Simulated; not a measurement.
The relaxed structure here is a generated cell of ZnSiP2: the first start was made by a random draw of sites in a space group, and the end was not matched to a known phase here, so it may be hypothetical.

The end point of a relaxation of ZnSiP$_{2}$. Computed with r2SCAN (plane waves to 500 eV, PAW, scalar-relativistic).

```cif
data_P2SiZn
_chemical_formula_sum 'P2 Si1 Zn1'
_space_group_name_H-M_alt 'P 1'
_space_group_IT_number 1
_cell_length_a 3.47130
_cell_length_b 3.47130
_cell_length_c 5.99895
_cell_angle_alpha 90.000
_cell_angle_beta 90.000
_cell_angle_gamma 120.000
loop_
_space_group_symop_operation_xyz
  'x, y, z'
loop_
_atom_site_label
_atom_site_type_symbol
_atom_site_fract_x
_atom_site_fract_y
_atom_site_fract_z
_atom_site_occupancy
P1 P 0.33333 0.66667 0.72780 1
P2 P 0.66667 0.33333 0.27220 1
Si1 Si 0.00000 0.00000 0.50000 1
Zn1 Zn 0.00000 0.00000 0.00000 1
```

Question: Determine the symmetry and give the standard cell with its independent sites.

Answer: Space group P-3m1 (No. 164); a = 3.4713 Å, b = 3.4713 Å, c = 5.9990 Å, α = 90.00°, β = 90.00°, γ = 120.00°

```csv
atom,site,symmetry,x,y,z
P,2d,3m.,0.6667,0.3333,0.2722
Si,1b,-3m.,0.0000,0.0000,0.5000
Zn,1a,-3m.,0.0000,0.0000,0.0000
```

Question: Give the shortest distances between elements (the closest pairs, up to four, under 3.6 Å).

Answer: P–Si 2.43 Å; P–Zn 2.59 Å; Si–Zn 3.00 Å; P–P 3.39 Å.

- Volume per atom: 15.65 Å³
- Band gap: no gap (metallic)
- Density of states at the Fermi level: about 0.33 states/eV/atom (0.05 eV Fermi–Dirac broadening, 15×15×8 k-mesh)

No spin polarisation in the result.

The run could not lose the symmetry of its start: the end is stationary, and may be a saddle point rather than a minimum.
